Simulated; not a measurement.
InIr₃N, first-principles data

InIr3N:
```xyz
5
Lattice="4.1603 0.0000 0.0000 0.0000 4.1603 0.0000 0.0000 0.0000 4.1603" Properties=species:S:1:pos:R:3 pbc="T T T"
In     0.0000     0.0000     0.0000
Ir     0.0000     2.0802     2.0802
Ir     2.0802     0.0000     2.0802
Ir     2.0802     2.0802     0.0000
N      2.0802     2.0802     2.0802
```

Space group Pm-3m (No. 221), anti-perovskite; conventional cell a = b = c = 4.160 Å, α = β = γ = 90.00°.

Method: PBE (plane waves, PAW). Geometry: relaxed at this level of theory. Other levels are named where they apply.

### Cell and energy

```
Quantity                                                      Value
-----------------------------------------------------  ------------
Volume per atom                                            14.40 Å³
Density                                                 16.27 g/cm³
Formation energy from the elements (no fitted shifts)  0.57 eV/atom
```

### Electronic structure

```
Property                                                                    Result
------------------------------------  --------------------------------------------
Electronic character                                             metallic (no gap)
Density of states at the Fermi level  0.96 states/eV per atom (mean over ±0.08 eV)
Gap with spin–orbit coupling                                       none (metallic)
```

### Magnetism

```
Quantity                                          Result
--------------  ----------------------------------------
Magnetic order  non-magnetic (starting moments vanished)
```

### Mechanics

```
Quantity                             Result
----------------------------------  -------
Bulk modulus (Birch–Murnaghan fit)  237 GPa
Pressure derivative B′                  5.0
```

The start of the workflow was typed in or built on a structure type; neither database checked (COD, Materials Project) lists it. Whether it is the stable phase at ambient conditions was not checked. The PBE relaxation kept the symmetry of its start; whether a distortion lowers the energy is not shown. The workflow began spin-polarised and lost its moments. The volume moved by 16 % from the start of the relaxation. Its formation energy is positive at this level, so the cell may be metastable or incomplete. The references are the lowest solids computed at this level, not always the standard phases (solids in place of the gases). Scalar-relativistic: spin–orbit coupling is off unless named, which matters more the heavier the elements.

Potentials: the earlier of the program's two PAW sets.
